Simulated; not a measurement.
With LDA (plane waves, PAW), SnS2 in the hexagonal phase (P6_3mc; Sn on 2b, S on 2b, S on 2a) relaxes to a = 3.631 Å, c = 11.422 Å. Sn has 6 nearest neighbours from 2.56 Å (octahedral); S on 2b has 3 nearest neighbours from 2.56 Å (trigonal pyramidal); S on 2a has 3 nearest neighbours from 2.56 Å (trigonal pyramidal). Its formation energy from the elements is -0.43 eV/atom, with no fitted shifts.

The Kohn–Sham gap is 0.83 eV (indirect). The valence maximum lies on the K–Γ line, 86 % of the way from K and the conduction minimum at M (3 equivalent valleys). The screened hybrid HSE06 puts the gap at 1.88 eV. Gap from LDA with spin–orbit coupling: 0.83 eV. The electron mass is 0.21, 0.35, 0.66 mₑ (principal values). The hole mass is 0.25, 4.6, 6.2 mₑ (principal values).

The bulk modulus is 27.7 GPa. Perturbation theory gives ε∞ = 9.26 (xx = yy), 7.72 (zz). Born charges are Sn +3.92, S -1.96 e. Bader charges are Sn +1.45, S -0.73 e.

The workflow started from a Materials Project entry (that database holds measured and hypothetical structures alike); the Crystallography Open Database copy checked does not list it. It is not the phase usual at ambient conditions (space group No. 164). Symmetry was held in the LDA relaxation; whether a distortion lowers the energy is not shown. A crystal of weakly bound layers computed without a dispersion correction: the cell and the soft elastic constants depend strongly on that. The references are the lowest solids computed at this level, not always the standard phases. Scalar-relativistic: spin–orbit coupling is off unless named, which matters more the heavier the elements.

Potentials: the later of the program's two PAW sets.
